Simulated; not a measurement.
The relaxed structure here is a generated cell of Rh: the first start was made by a random draw of sites in a space group, and the end was not matched to a known phase here, so it may be hypothetical. Known forms of Rh include space group No. 225.

The end point of a relaxation of Rh. Space group P6/mmm (No. 191). Computed with PBEsol (plane waves to 420 eV, PAW, scalar-relativistic).

Space group P6/mmm (No. 191); a = b = 4.2007 Å, c = 2.4524 Å, α = β = 90.00°, γ = 120.00°

```csv
atom,site,symmetry,x,y,z
Rh,2c,-6m2,0.3333,0.6667,0.0000
```

```yaml
volume_per_atom: 18.74 Å³
band_gap: zero (metallic)
Density of states at the Fermi level: about 1.8 states/eV/atom (0.05 eV Fermi–Dirac broadening, 13×13×19 k-mesh)
shortest_distances: Rh–Rh 2.43 Å
k-mesh: 13×13×19
```

Band energies at high-symmetry points (eV from the Fermi level; labels of this space group; no spin-orbit coupling), from −5 eV up to 0.8 eV:

| point | energies |
|---|---|
| Γ | -4.26 -3.04 -3.04 -2.86 -2.86 -0.96 -0.96 0.64 0.64 |
| M | -4.96 -4.68 -4.25 -3.89 -1.78 -1.13 -0.67 -0.19 0.24 |
| K | -3.81 -3.81 -1.23 -0.22 -0.22 -0.03 -0.03 0.00 |
| A | -3.59 -2.32 -2.32 -2.25 -2.25 -1.73 -1.73 0.78 |
| L | -3.86 -3.48 -3.29 -2.62 -1.71 0.34 0.64 |
| H | -4.24 -4.13 -4.13 -2.90 -2.90 -1.46 0.82 0.82 |

No spin polarisation in the result.

The run could not lose the symmetry of its start, so the end can be a saddle point.

All atoms sit on sites fixed by symmetry, so only the cell could relax.
